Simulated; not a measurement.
Cs3FeF6:
```
Cs3FeF6
1.0
    0.00000     4.73582     4.73582
    4.73582     0.00000     4.73582
    4.73582     4.73582     0.00000
Cs Fe F
3 1 6
Direct
  0.25000   0.25000   0.25000
  0.75000   0.75000   0.75000
  0.50000   0.50000   0.50000
  0.00000   0.00000   0.00000
  0.79500   0.20500   0.20500
  0.20500   0.79500   0.79500
  0.20500   0.79500   0.20500
  0.79500   0.20500   0.79500
  0.20500   0.20500   0.79500
  0.79500   0.79500   0.20500
```
The run started spin-polarised and ended ferromagnetic.

Relaxed with r²SCAN.

Task: Give charges and volumes of the independent atoms from Bader basins, r²SCAN (plane waves, PAW).

Result: 

```csv
atom,Bader charge (e),Bader volume (Å³)
Cs1,+0.93,37.5
Cs3,+0.91,31.6
Fe4,+2.07,7.2
F5,-0.81,16.4
```

Space group Fm-3m. The workflow started from a Materials Project entry (that database holds measured and hypothetical structures alike); the Crystallography Open Database copy checked does not list it. Its standing as an ambient phase is unchecked. The r²SCAN relaxation kept the symmetry of its start; its stability against distortions is not shown here. Magnetic state: ferromagnetic, chosen from 3 collinear starts compared on coarse meshes (ties went to the first, and starts can fall back to one state), not a proven ground state. Other orbital occupations within this spin state were not tried. No Hubbard U is applied. Spin–orbit coupling is left out wherever it is not named.

Potentials: the later of the program's two PAW sets.
